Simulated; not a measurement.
The relaxed structure here is a generated cell of ZnRh: the first start was made by placing the elements on the sites of a structure type, and the end was not matched to a known phase here, so it may be hypothetical.

One stationary structure of ZnRh. Space group P4/nmm (No. 129), AFLOW prototype AB_tP4_129_c_c (B11, as in TiCu). Calculation: PBEsol (plane waves to 420 eV, PAW, scalar-relativistic).

```xyz
4
Lattice="2.9296 0.0000 0.0000 0.0000 2.9296 0.0000 0.0000 0.0000 6.2229" Properties=species:S:1:pos:R:3 pbc="T T T"
Zn     0.0000     1.4648     2.3367
Zn     1.4648     0.0000     3.8862
Rh     0.0000     1.4648     5.3493
Rh     1.4648     0.0000     0.8736
```

| Item | Result |
|---|---|
| Volume per atom | 13.35 Å³ |
| Density | 10.47 g/cm³ |
| Band gap | zero (metallic) |
| Density of states at the Fermi level | about 1.00 states/eV/atom (0.05 eV Fermi–Dirac broadening, 16×16×8 k-mesh) |
| Shortest distances | Rh–Zn 2.54 Å; Zn–Zn 2.59 Å; Rh–Rh 2.71 Å |
| k-mesh | 16×16×8 |

Band energies at high-symmetry points (eV from the Fermi level; labels of this space group; no spin-orbit coupling), from −5 eV up to 2.6 eV:

```json
[
 {"point": "Γ", "energies": "-4.80 -4.37 -2.57 -2.34 -2.34 -2.26 -1.15 -0.38 -0.38 -0.28 0.04"},
 {"point": "X", "energies": "-4.40 -4.40 -2.43 -2.43 -2.36 -2.36 -0.80 -0.80 -0.18 -0.18 0.57 0.57"},
 {"point": "M", "energies": "-4.90 -4.90 -4.58 -4.58 -1.61 -1.61 -0.76 -0.76 -0.60 -0.60 0.35 0.35 2.52 2.52"},
 {"point": "Z", "energies": "-4.76 -4.35 -2.57 -2.20 -2.20 -1.19 -1.14 -0.66 -0.66 0.03 1.34"},
 {"point": "R", "energies": "-3.24 -3.24 -3.07 -3.07 -2.44 -2.44 -1.87 -1.87 -0.15 -0.15 1.32 1.32"},
 {"point": "A", "energies": "-4.96 -4.96 -3.95 -3.95 -3.34 -3.34 -1.06 -1.06 0.35 0.35 2.33 2.33"}
]
```

No spin polarisation in the result.

The run could not lose the symmetry of its start, so the end can be a saddle point.

It was reached from a disturbed copy of a Fm-3m (No. 225) cell (rock salt type), against which it lies -0.38 eV/atom.
